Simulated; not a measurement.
# InP and its competing phases

These are results of DFT PBE, scalar-relativistic, plane waves, PAW, not measurements. Settings: cutoff 420 eV, Γ-centred meshes spaced at most about 0.3 Å⁻¹, and about 0.25 Å⁻¹ or finer for metals (2π included), Gaussian smearing. No spin polarisation.

The zero of energy is the elements' standard structures at the same level; no fitted shifts are applied. The references include black phosphorus.

Temperature and zero-point effects are left out. The reference form of P is held partly by dispersion forces, which this level lacks.

The competitors are the elements and 2 reference phases of this chemical system (from databases or known types: InP, InP3), relaxed at the same level; other known phases may be missing.

The candidate was reached from: TePt type (P6_3/mmc).

```
In P
1.0
     3.98809    0.00000    0.00000
    -1.99405    3.45379    0.00000
     0.00000    0.00000    6.40539
In P
2 2
Direct
  0.33333 0.66667 0.25000
  0.66667 0.33333 0.75000
  0.00000 0.00000 0.00000
  0.00000 0.00000 0.50000
```

Problem. Where does it stand against these competitors?

Solution. Not the lowest form: another structure of the same formula lies lower. Its formation energy is 0.103 eV/atom. The lowest competing phase at this composition is this:

```csv
phase,space group,source,share of atoms,ΔE_f (eV/atom)
InP,F-43m (No. 216),Materials Project,1.0000,-0.245
```

The candidate lies 0.35 eV/atom above this phase. The candidate matches no cell in the subsets of the Crystallography Open Database and the Materials Project at hand. A phase this far over the hull is unlikely to be made. It has the anti-nickel arsenide type.
